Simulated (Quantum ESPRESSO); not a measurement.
Band energies of Cs3AlF6

```
Cs3AlF6
1.0
    0.00000     4.62505     4.62505
    4.62505     0.00000     4.62505
    4.62505     4.62505     0.00000
F Al Cs
6 1 3
Direct
  0.80346   0.19654   0.19654
  0.19654   0.80346   0.80346
  0.19654   0.80346   0.19654
  0.80346   0.19654   0.80346
  0.19654   0.19654   0.80346
  0.80346   0.80346   0.19654
  0.00000   0.00000   0.00000
  0.75000   0.75000   0.75000
  0.25000   0.25000   0.25000
  0.50000   0.50000   0.50000
```

LDA (Quantum ESPRESSO, PseudoDojo norm-conserving, 84 Ry, scalar-relativistic); path ΓXWKΓLUWLK,UX; energies in eV from the valence-band maximum.

```csv
k (1/Å),point,band 32,band 33,band 34,band 35,band 36,band 37,band 38,band 39
0.00,Γ,-0.43,-0.43,0.00,0.00,0.00,6.24,7.38,7.38
0.23,,-0.42,-0.42,-0.02,-0.02,0.00,6.66,7.53,7.72
0.45,,-0.37,-0.37,-0.08,-0.08,-0.01,7.51,7.78,7.87
0.68,X,-0.33,-0.33,-0.12,-0.12,-0.01,7.49,8.01,8.06
0.68,W,-0.43,-0.43,-0.13,-0.03,-0.03,7.65,7.65,8.42
0.92,K,-0.46,-0.40,-0.10,-0.07,-0.01,7.54,7.99,8.12
1.10,,-0.50,-0.46,-0.07,-0.03,-0.01,7.53,8.15,8.24
1.28,,-0.53,-0.44,-0.03,-0.02,-0.01,7.14,7.84,8.11
1.46,,-0.45,-0.43,-0.01,-0.01,0.00,6.51,7.51,7.57
1.64,Γ,-0.43,-0.43,0.00,0.00,0.00,6.24,7.38,7.38
1.84,,-0.45,-0.45,-0.01,0.00,0.00,6.56,7.57,7.57
2.03,,-0.49,-0.49,-0.04,-0.01,-0.01,7.30,8.07,8.07
2.23,L,-0.53,-0.53,-0.05,-0.01,-0.01,7.91,8.25,8.32
2.44,,-0.50,-0.48,-0.07,-0.03,-0.01,7.75,7.99,8.20
2.64,U,-0.46,-0.40,-0.10,-0.07,-0.01,7.54,7.99,8.12
2.64,W,-0.43,-0.43,-0.13,-0.03,-0.03,7.65,7.65,8.42
2.76,,-0.44,-0.44,-0.11,-0.03,-0.02,7.68,7.69,8.39
2.88,,-0.48,-0.47,-0.08,-0.03,-0.02,7.79,7.80,8.29
3.00,,-0.52,-0.51,-0.06,-0.02,-0.01,7.90,8.02,8.23
3.12,L,-0.53,-0.53,-0.05,-0.01,-0.01,7.91,8.25,8.32
3.26,,-0.51,-0.51,-0.06,-0.02,-0.01,7.87,8.02,8.25
3.40,,-0.48,-0.45,-0.08,-0.05,-0.01,7.64,7.99,8.16
3.54,K,-0.46,-0.40,-0.10,-0.07,-0.01,7.54,7.99,8.12
3.54,U,-0.46,-0.40,-0.10,-0.07,-0.01,7.54,7.99,8.12
3.66,,-0.37,-0.35,-0.12,-0.11,-0.01,7.51,7.98,8.08
3.78,X,-0.33,-0.33,-0.12,-0.12,-0.01,7.49,8.01,8.06
```

The LDA gap is direct, 6.24 eV at Γ. Another valence extremum on the path lies within 0.02 eV, too close to call.

Geometry of the Materials Project entry, not relaxed at this level.
